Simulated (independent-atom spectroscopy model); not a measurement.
## Mn₂In₂Se₅: neutron scattering length density

Material: Mn₂In₂Se₅, density 5.196 g/cm³ (from a DFT-relaxed cell). Computed from tabulated neutron scattering lengths and cross sections; absorption goes as the wavelength, and magnetic scattering is left out. The compound holds a resonant absorber, so the scattering length and the 1/v rule are uncertain.

Input settings:

```yaml
task: "neutron"
elements: ["Mn", "In", "Se"]
counts: [2, 2, 5]
density: 5.196   # g/cm^3
wavelength: 1.54   # A
hydrogen: "none present"
```

Wavelength 1.54 Å.

```
Scattering length density                                : 1.72 × 10⁻⁶ Å⁻²
Critical q                                               : 0.00931 Å⁻¹
Absorption coefficient                                   : 1.73 cm⁻¹
Incoherent coefficient                                   : 0.0148 cm⁻¹
N × coherent cross section (no crystal structure)        : 0.203 cm⁻¹
1/e length, absorption and incoherent                    : 5.75 mm
X-ray scattering length density at Cu Kα (rₑNΣf₁, Henke) : 37.6 × 10⁻⁶ Å⁻²
```
